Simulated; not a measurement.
Values for one crystal, relaxed and computed with DFT-PBE with PAW potentials; other levels are named.

```yaml
volume_per_atom: 14.85 Å³
electronic_character: metallic (no gap)
Density of states at the Fermi level: 0.98 states/eV per atom (mean over ±0.08 eV)
Formation energy from the elements (no fitted shifts): 487 meV/atom
Bulk modulus (Birch–Murnaghan fit): 180 GPa
Gap with spin–orbit coupling: none (metallic)
Pressure derivative B′: 5.3
```

Task: Which compound is it?
A) GaP, CsCl type
B) SrN, zinc blende
C) GaPt3N, anti-perovskite
D) GaSb, CsCl type

Result: C, GaPt3N, anti-perovskite

Space group Pm-3m (anti-perovskite). The start of the workflow was typed in or built on a structure type; neither database checked (COD, Materials Project) lists it. Its standing as an ambient phase is unchecked. Symmetry was held in the PBE relaxation; its stability against distortions is not shown here. No spin polarisation was allowed. The volume moved by 24 % from the start of the relaxation. Its formation energy is positive at this level, so the cell may be metastable or incomplete. The references are the lowest solids computed at this level, not always the standard phases (solids in place of the gases). Scalar-relativistic: spin–orbit coupling is off unless named, which matters more the heavier the elements.

Potentials: the earlier of the program's two PAW sets.
